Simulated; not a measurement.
## How far is this Sn2H from the hull?

These are results of an electronic-structure code, DFT PBE, scalar-relativistic, plane waves, PAW, not measurements. Settings: cutoff 420 eV, Γ-centred meshes spaced at most about 0.3 Å⁻¹, and about 0.25 Å⁻¹ or finer for metals (2π included), Gaussian smearing. No spin polarisation.

The zero of energy is the elements' standard structures at the same level (H₂ as a molecule); no fitted shifts are applied. The references include grey tin.

All energies are static (0 K, no zero-point motion). With hydrogen, zero-point motion can shift formation energies by some tens of meV/atom.

The competitors are the elements and 1 reference phase of this chemical system (from databases or known types: SnH4), relaxed at the same level; other known phases may be missing.

The candidate was reached from: random cell.

```cif
data_structure
_symmetry_space_group_name_H-M 'P 1'
_symmetry_Int_Tables_number 1
_cell_length_a 3.5040
_cell_length_b 3.5040
_cell_length_c 12.2185
_cell_angle_alpha 90.000
_cell_angle_beta 90.000
_cell_angle_gamma 120.000
_cell_volume 129.92
loop_
_atom_site_label
_atom_site_type_symbol
_atom_site_fract_x
_atom_site_fract_y
_atom_site_fract_z
_atom_site_occupancy
Sn1 Sn 0.00000 0.00000 0.74660 1
Sn2 Sn 0.00000 0.00000 0.25340 1
Sn3 Sn 0.00000 0.00000 0.50000 1
Sn4 Sn 0.00000 0.00000 0.00000 1
H1 H 0.33333 0.66667 0.50000 1
H2 H 0.66667 0.33333 0.50000 1
```

**Question.** Is it stable, and against what?

**Answer.** Not stable. Its formation energy is 0.415 eV/atom. The lowest competing mixture at this composition is this:

```
 phase  space group   source  share of atoms  ΔE_f (eV/atom)
    Sn            -  element          0.6667           0.000
H₂ gas            -  element          0.3333           0.000
```

The mixture lies at 0.000 eV/atom, and the candidate lies 0.41 eV/atom above it. The candidate matches no cell in the subsets of the Crystallography Open Database and the Materials Project at hand. Such a cell could exist only far from equilibrium.
